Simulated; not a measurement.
# MnCo (Pm-3m)

Method: DFT PBE, scalar-relativistic, plane waves, PAW.

Plane waves to 420 eV, a k mesh through Γ of 20×20×20 on the computed 2-atom cell and Gaussian smearing (0.10 eV); collinear spin from starting moments -3.0 -1.4 μB.

The structure is relaxed at this level of theory with its symmetry kept, and needn't be the ground state of this composition.

```cif
data_structure
_symmetry_space_group_name_H-M 'Pm-3m'
_symmetry_Int_Tables_number 221
_cell_length_a 2.8528
_cell_length_b 2.8528
_cell_length_c 2.8528
_cell_angle_alpha 90.000
_cell_angle_beta 90.000
_cell_angle_gamma 90.000
_cell_volume 23.22
loop_
_atom_site_label
_atom_site_type_symbol
_atom_site_symmetry_multiplicity
_atom_site_Wyckoff_symbol
_atom_site_fract_x
_atom_site_fract_y
_atom_site_fract_z
_atom_site_occupancy
Mn1 Mn 1 b 0.50000 0.50000 0.50000 1
Co1 Co 1 a 0.00000 0.00000 0.00000 1
```

**Question.** Formation energy from the elements' standard states (uncorrected)?

**Answer.** -0.004 eV/atom.

**Question.** Kohn–Sham band gap?

**Answer.** none (metal).

**Question.** Density of states at the Fermi level?

**Answer.** 1.7 states/eV per cell.

**Question.** Orbital (Löwdin) character within 0.5 eV of the Fermi level?

**Answer.** Mn 3d 55 %, Co 3d 35 %, unprojected 5 %.

**Question.** Bader charge by site (e)?

**Answer.** Mn (1 in the cell) 0.40, Co (1 in the cell) -0.40.

**Question.** Total moment?

**Answer.** -4.03 μB per cell.

**Question.** Moment by site (μB)?

**Answer.** Mn1 -2.77, Co2 -1.25.


The cell was found from a structure generator's guess, not taken from experiment. Löwdin shares on free-atom orbitals overweight diffuse shells.

Timing: of two of the runs behind this (inputs of 2 atoms), the shorter took 47 s of wall time and the longer 54 s, on one thread of Intel Xeon at 2.7 GHz. For example: PBE cell relaxation, 54 s. Launch command: `dft run input.yaml --threads 1 --pin off --max-ram 2560MiB --backend cpu --events-out ev --progress --plain --runs-dir out`. The hosts were shared, so the times are rough. The program was a development build.
